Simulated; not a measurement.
SiGeO₃:
```xyz
5
Lattice="3.3894 0.0000 0.0000 0.0000 3.3894 0.0000 0.0000 0.0000 4.2836" Properties=species:S:1:pos:R:3 pbc="T T T"
Si     1.6947     1.6947     2.5741
Ge     0.0000     0.0000     0.6265
O      0.0000     1.6947     2.0681
O      1.6947     0.0000     2.0681
O      1.6947     1.6947     4.1870
```

Relaxed with LDA. Special points in fractions of this cell's reciprocal vectors: Γ (0.000, 0.000, 0.000); X (0.000, 0.500, 0.000); M (0.500, 0.500, 0.000); Z (0.000, 0.000, 0.500); R (0.000, 0.500, 0.500); A (0.500, 0.500, 0.500).

Task: List the band energies nearest the valence-band maximum at these points for the unnamed program at the LDA level (PAW).

Result: In eV from the valence-band maximum; about four levels below and three above (degenerate sets whole), none deeper than 8.9 eV; points with the same levels are listed once.

```json
[
 {"k": "Γ", "below": "-3.43 -3.43 -3.11 -3.11", "above": "1.81 4.51 5.73 5.73"},
 {"k": "X", "below": "-4.66 -3.50 -3.02 0.00", "above": "2.43 4.92 5.49"},
 {"k": "M", "below": "-5.08 -5.08 -4.16 -3.04 -1.48", "above": "3.06 5.37 5.37"},
 {"k": "Z", "below": "-4.04 -4.04 -4.04 -3.02 -3.02 -2.19", "above": "1.63 3.54 6.03 6.03"},
 {"k": "R", "below": "-4.81 -3.39 -3.11 -0.52", "above": "4.06 4.65 4.69"},
 {"k": "A", "below": "-4.16 -2.56 -2.56 -1.48", "above": "4.93 4.93 5.15"}
]
```

Space group P4mm. The start of the workflow was typed in or built on a structure type; neither database checked (COD, Materials Project) lists it. Its standing as an ambient phase is unchecked. Symmetry was held in the LDA relaxation. At this level the phase is dynamically unstable (imaginary phonons). Spin–orbit coupling is left out wherever it is not named.

Potentials: the earlier of the program's two PAW sets. The files were generated under PBE; for other functionals the program regenerates the frozen cores, and for LDA and PBEsol the local potential too.
